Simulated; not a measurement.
CaCd₂As₂:
```cif
data_As2CaCd2
_chemical_formula_sum 'Ca1 Cd2 As2'
_space_group_name_H-M_alt 'P-3m1'
_space_group_IT_number 164
_space_group_name_Hall '-P 3 2"'
_cell_length_a 4.40815
_cell_length_b 4.40815
_cell_length_c 7.19550
_cell_angle_alpha 90.000
_cell_angle_beta 90.000
_cell_angle_gamma 120.000
loop_
_atom_site_label
_atom_site_type_symbol
_atom_site_symmetry_multiplicity
_atom_site_Wyckoff_symbol
_atom_site_fract_x
_atom_site_fract_y
_atom_site_fract_z
_atom_site_occupancy
Ca1 Ca 1 a 0.00000 0.00000 0.00000 1
Cd1 Cd 2 d 0.66667 0.33333 0.36628 1
As1 As 2 d 0.33333 0.66667 0.23747 1
```

Relaxed at zero pressure with the unnamed program at the r²SCAN level (PAW).

Task: The volume is raised by 6 % and shape and atoms relax at that volume. What pressure results, and how do the axes share the change?

Result: -2.8 GPa; a 1.7 %, b 1.7 %, c 2.5 %; the energy rises by 14 meV/atom.

Task: The gap sampled on the k-mesh is 0.77 eV before. And after?

Result: 0.58 eV.

Task: Give the new structure.

Result: 
Space group P-3m1 (No. 164); a = b = 4.4835 Å, c = 7.3730 Å, α = β = 90.00°, γ = 120.00°

```tsv
atom	site	symmetry	x	y	z
Ca	1a	-3m.	0.0000	0.0000	0.0000
Cd	2d	3m.	0.6667	0.3333	0.3659
As	2d	3m.	0.3333	0.6667	0.2418
```

The phase is kept; no other phase was compared at this pressure.

The workflow started from a Materials Project entry (that database holds measured and hypothetical structures alike); the Crystallography Open Database files this formula in space group No. 164, but the cells were not matched. Whether it is the stable phase at ambient conditions was not checked. The cell was relaxed with r²SCAN under the symmetry of its start; its stability against distortions is not shown here. Spin–orbit coupling is left out wherever it is not named.

Potentials: the later of the program's two PAW sets.
